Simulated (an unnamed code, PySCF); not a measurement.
Problem. Find candidates with mean static polarisability 100 to 150 bohr³ (B3LYP/def2-TZVPD, PySCF); atomisation energy 94 to 130 kcal/mol (CCSD(T)/CBS(def2-TZVPP,def2-QZVPP) + [CCSDT(Q) - CCSD(T)]/def2-SVP, the unnamed code).

Solution. Several could match; the one computed here: 

```json
[
 {"substance": "I2Sb (SMILES [I][Sb][I], multiplicity 2)", "mean static polarisability": "125 bohr³", "atomisation energy": "108.9 kcal/mol", "conditions": "gas phase, geometry B3LYP-D3(BJ)/def2-SVP; electronic, to ground-state atoms. No spin-orbit coupling"}
]
```

Stability and synthesis are not judged here.
